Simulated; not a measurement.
A starting guess for ZrTa:

```xyz
2
Lattice="3.4566 0.0000 0.0000 0.0000 3.4566 0.0000 0.0000 0.0000 3.4566" Properties=species:S:1:pos:R:3 pbc="T T T"
Ta     0.0000     0.0000     0.0000
Zr     1.7283     1.7283     1.7283
```

Q: What pressure does PBEsol (plane waves, PAW) find here?

A: -6.7 GPa.

Q: Cell and atoms are relaxed under the start's symmetry. What changes?

A: The volume shrinks by 5.2 % and the energy changes by -23 meV/atom; space group Pm-3m. Structure at the end of this first relaxation, on a coarse k-mesh:
```xyz
2
Lattice="3.3961 0.0000 0.0000 0.0000 3.3961 0.0000 0.0000 0.0000 3.3961" Properties=species:S:1:pos:R:3 pbc="T T T"
Ta     0.0000     0.0000     0.0000
Zr     1.6980     1.6980     1.6980
```

The start of the workflow was typed in or built on a structure type; neither database checked (COD, Materials Project) lists it. Whether it is the stable phase at ambient conditions was not checked. Symmetry was held in the PBEsol relaxation; its stability against distortions is not shown here. The run is not spin-polarised. Its formation energy is positive at this level, so the cell may be metastable or incomplete. Spin–orbit coupling is left out wherever it is not named.

Potentials: the earlier of the program's two PAW sets. The files were generated under PBE; for other functionals the program regenerates the frozen cores, and for LDA and PBEsol the local potential too.
